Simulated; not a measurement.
**rocksalt-structured ThB**

The computed numbers are results of PBEsol, scalar-relativistic (no spin polarisation) in a plane-wave PAW code at 420 eV, 10×10×10 k-mesh, Gaussian smearing of 0.05 eV. The datasets are the program's generated set soft_2.

Space group Fm-3m (No. 225). a = 5.440 Å, b = 5.440 Å, c = 5.440 Å, α = 90.00°, β = 90.00°, γ = 90.00°
| atom | site | symmetry | x | y | z |
| --- | --- | --- | --- | --- | --- |
| Th | 4b | m-3m | 0.5000 | 0.0000 | 0.0000 |
| B | 4a | m-3m | 0.0000 | 0.0000 | 0.0000 |

This is a trial structure made by placing the elements on a prototype's sites, so it needn't be the stable form.

The cell above was scaled in volume, its shape and atoms being fixed by the lattice's symmetry. Energies are counted from the cell above.

| V (Å³/atom) | ΔE (meV/atom) | P (GPa) |
| --- | --- | --- |
| 19.32 | 10.3 | 4.1 |
| 19.72 | ? | ? |
| 20.13 | 0.0 | 0.0 |
| 20.53 | 2.6 | -2.0 |
| 20.93 | 10.0 | -3.8 |

Question: Fill in the withheld row.

Answer: ΔE (meV/atom): 2.7, P (GPa): 2.1.

Question: Can a bulk modulus be trusted from these points?

Answer: No. The energies are smooth (scatter 0.03 meV/atom), but the fit's B0′ of -0.5 is out of the usual range: the curve is too flat or too lopsided over this range, or mesh noise enters, and a third-order form can't fix it.

Scalar-relativistic only: spin–orbit splittings of the heavy atoms' levels are missing. The cell is a metal with an odd number of electrons, and spin polarisation wasn't tried.

Time and hardware: 5 of the runs behind this (PBEsol single point; inputs of 2 atoms) took 0.71 to 1.9 s of wall time each (median 0.84 s), on 4 threads (processor not recorded). Launch command: `dft run input.yaml --threads 4 --pin off --max-ram 4096MiB --backend cpu --events-out ev --progress --plain --runs-dir out`. The program was a development build.
